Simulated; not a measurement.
TiPbO3:
```
TiPbO3
1.0
    3.91928     0.00000     0.00000
    0.00000     3.91928     0.00000
    0.00000     0.00000     3.91928
Pb Ti O
1 1 3
Direct
  0.00000   0.00000   0.00000
  0.50000   0.50000   0.50000
  0.00000   0.50000   0.50000
  0.50000   0.50000   0.00000
  0.50000   0.00000   0.50000
```

Relaxed with PBEsol. Special points in fractions of this cell's reciprocal vectors: Γ (0.000, 0.000, 0.000); X (0.000, 0.500, 0.000); M (0.500, 0.500, 0.000); R (0.500, 0.500, 0.500).

Problem. List the band energies nearest the valence-band maximum at these points for DFT-PBEsol with PAW potentials.

Solution. In eV from the valence-band maximum; about four levels below and three above (degenerate sets whole), none deeper than 8.9 eV; points with the same levels are listed once.

```csv
k,below,above
Γ,-1.64 -1.64 -1.64 -1.07 -1.07 -1.07,1.57 1.57 1.57
X,-1.87 -1.06 -1.06 0.00,1.57 2.65 3.33 3.33
M,-2.84 -2.84 -2.19 -1.56 -0.42,3.35 3.35 4.04
R,-4.58 -4.58 -0.47 -0.47 -0.47,3.67 3.67 3.67
```

Space group Pm-3m (cubic perovskite). This is a known high-temperature phase of the composition, computed here at zero pressure and temperature. The cell was relaxed with PBEsol under the symmetry of its start; its stability against distortions is not shown here. No spin polarisation was allowed. Spin–orbit coupling is left out wherever it is not named.

Potentials: the later of the program's two PAW sets.
